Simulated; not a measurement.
Cu:
```xyz
2
Lattice="3.9625 0.0000 0.0000 -1.9812 3.4316 0.0000 0.0000 0.0000 26.0000" Properties=species:S:1:pos:R:3 pbc="T T F"
Cu     0.0000     2.2877    13.0000
Cu     1.9812     1.1439    13.0000
```
The layer is periodic in x and y and isolated along z.

Relaxed with PBE. Special points in fractions of this cell's reciprocal vectors: Γ (0.000, 0.000, 0.000); M (0.500, 0.000, 0.000); K (0.333, 0.333, 0.000).

Q: List the band energies nearest the Fermi level at these points for PBE (plane waves, PAW).

A: In eV from the Fermi level; about four levels below and three above (degenerate sets whole), none deeper than 8.9 eV; … stands for higher levels left out; points with the same levels are listed once.

```
k                    below           above
-  -----------------------  --------------
Γ  -1.89 -1.11 -1.11 -1.04     1.39 4.63 …
M  -1.37 -0.99 -0.96 -0.49     0.04 4.39 …
K  -1.35 -1.35 -0.89 -0.58  0.22 0.22 1.37
```

Space group P6/mmm (flat honeycomb-type). The layer was typed in or built on a layer type; whether it exists free-standing was not checked. It is flat by the symmetry kept. The PBE relaxation kept the symmetry of its start. At this level the flat layer is dynamically unstable (imaginary phonons). The run is not spin-polarised.

Potentials: the later of the program's two PAW sets.
